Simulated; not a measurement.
Here is the system:

CoPdO₂:
```cif
data_Co3O6Pd3
_chemical_formula_sum 'Pd3 Co3 O6'
_space_group_name_H-M_alt 'R-3m :H'
_space_group_IT_number 166
_space_group_name_Hall '-R 3 2"'
_cell_length_a 2.86189
_cell_length_b 2.86189
_cell_length_c 17.83342
_cell_angle_alpha 90.000
_cell_angle_beta 90.000
_cell_angle_gamma 120.000
loop_
_atom_site_label
_atom_site_type_symbol
_atom_site_symmetry_multiplicity
_atom_site_Wyckoff_symbol
_atom_site_fract_x
_atom_site_fract_y
_atom_site_fract_z
_atom_site_occupancy
Pd1 Pd 3 a 0.00000 0.00000 0.00000 1
Co1 Co 3 b 0.00000 0.00000 0.50000 1
O1 O 6 c 0.00000 0.00000 0.11282 1
```
(The calculation used a cell of 4 atoms; values per cell refer to that cell.)

This is the PBE-relaxed structure.

Task: All from the unnamed program at the PBE level (PAW), unless another level is named. Give the electronic character.

Result: metallic (no gap).

Task: Predict the density of states at the Fermi level.

Result: 0.18 states/eV per atom (mean over ±0.08 eV).

Task: And the formation energy from the elements (no fitted shifts)?

Result: -0.83 eV/atom.

The PBE relaxation kept the symmetry of its start. The workflow began spin-polarised and lost its moments. No Hubbard U is applied. The compound may be a true metal, but semilocal functionals without U, or a wrong spin order, can also close a gap. The references are the lowest solids computed at this level, not always the standard phases (solids in place of the gases). Spin–orbit coupling is left out wherever it is not named.

Potentials: the later of the program's two PAW sets.
